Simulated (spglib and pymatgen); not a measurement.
Space group I4/mmm (No. 139); a = b = 4.161 Å, c = 13.556 Å, α = β = γ = 90.00°

| atom | site | symmetry | x | y | z |
|---|---|---|---|---|---|
| Ba | 4e | 4mm | 0.0000 | 0.0000 | 0.3526 |
| Hf | 2a | 4/mmm | 0.0000 | 0.0000 | 0.0000 |
| O | 4c | mmm. | 0.0000 | 0.5000 | 0.0000 |
| O | 4e | 4mm | 0.0000 | 0.0000 | 0.1546 |

**Question.** Do the factor-group analysis of the Γ-point phonons.

**Answer.** Point group 4/mmm, 7 atoms in the primitive cell, 21 modes. Γ = 2A1g + 2Eg + 4A2u + B2u + 5Eu. Acoustic: A2u + Eu. IR active: 3A2u + 4Eu. Raman active: 2A1g + 2Eg. Silent: B2u. (Labels as in phonopy's character tables, standard setting.)

Coordinates from mp-754363 of the Materials Project (computed, not measured). Worked out with spglib and pymatgen to 0.01 Å.
